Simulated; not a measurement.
## TeAu: course of a relaxation

The calculation used DFT PBE, scalar-relativistic, plane waves, PAW. (420 eV cutoff, 12×12×12 k-mesh, Gaussian smearing of 0.10 eV, no spin polarisation)

What was changed in AgO: Ag → Au, O → Te on all its sites, cell and atoms relaxed.

A cell with an odd number of electrons and no spin polarisation is a metal by construction and may be lower with spin. Spin–orbit coupling is left out, which can shift energies with elements as heavy as these.

Input:

```yaml
crystal:
  lattice:
    - [0.0, 3.1455780071, 3.1455780071]
    - [3.1455780071, 0.0, 3.1455780071]
    - [3.1455780071, 3.1455780071, 0.0]
  atoms:
    - { symbol: Au, position: [0.0, 0.0, 0.0] }
    - { symbol: Te, position: [0.75, 0.75, 0.75] }
basis:
  ecutwfc: 420
kpoints:
  mp_grid: { grid: [12, 12, 12] }
hamiltonian:
  xc: pbe
scf:
  occupations: { method: gaussian, width: 0.1 }
output:
  forces: true
  stress: true
  eigenvalues: true
relax:
  adjacent_minimum: "off"
  f_tol: 0.01
  max_steps: 60
  cell: { stress_tol: 0.1 }
```

F is the free energy. Steps run on the plane waves of an earlier cell, but the last one, and at times one on the way, on a freshly chosen basis, so a repeated geometry can differ a little in energy.

Steps:

| step | F − F(1) (eV) | largest force component (eV/Å) | V (Å³/atom) | P (GPa) |
| --- | --- | --- | --- | --- |
| 1 | 0.0000 | 0.000 | 31.124 | -0.44 |
| 2 | -0.0004 | 0.000 | 30.667 | 0.40 |
| 3 | -0.0008 | 0.000 | 30.882 | -0.01 |
| 4 | -0.0007 | 0.000 | 30.882 | -0.01 |

Relaxed structure:

```
CELL_PARAMETERS angstrom
0.00000 3.13738 3.13738
3.13738 0.00000 3.13738
3.13738 3.13738 0.00000
ATOMIC_POSITIONS crystal
Au 0.00000 0.00000 0.00000
Te 0.75000 0.75000 0.75000
```

The structure is cubic, space group F-43m (No. 216). The conventional cell has a = 6.275 Å, b = 6.275 Å, c = 6.275 Å, α = 90.00°, β = 90.00°, γ = 90.00°. Au (site symmetry -43m) has 4 Te at 2.72 Å as nearest neighbours. Around Te (site symmetry -43m) lie 4 Au at 2.72 Å.

The run converged. The run took roughly 40 core-seconds.